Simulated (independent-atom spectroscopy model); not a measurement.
# Angle-resolved photoemission from 6.3 nm HfO₂ on SiC

Calculated: angle-resolved photoelectron peak ratio of a uniform film on a substrate, with effective attenuation lengths from TPP-2M inelastic mean free paths (nominal band gaps) corrected for elastic scattering by the single-scattering albedo, Dirac-Hartree-Slater cross sections, magic-angle geometry in the dipole approximation. Angles are from the surface normal. Film HfO₂ (8.53 g/cm³) on SiC (3.21 g/cm³), photon energy 5414.7 eV, peaks Hf 3d5/2 (film) and Si 1s (substrate).

Attenuation lengths: 4.44 nm for the film peak in the film, 4.25 nm for the substrate peak in the film and 5.94 nm in the substrate.

The ratio is R = R∞·[1 − exp(−d/(L_f cos θ))]/exp(−d/(L_s cos θ)), with L_f and L_s the first two lengths and R∞ = 1.217 the ratio of the bulk signals, which holds the third.

| emission angle (°) | film/substrate ratio |
| --- | --- |
| 0 | 4.06 |
| 10 | 4.19 |
| 20 | 4.59 |
| 30 | 5.43 |
| 40 | 7.11 |
| 45 | 8.57 |
| 50 | 10.9 |
| 55 | 14.8 |
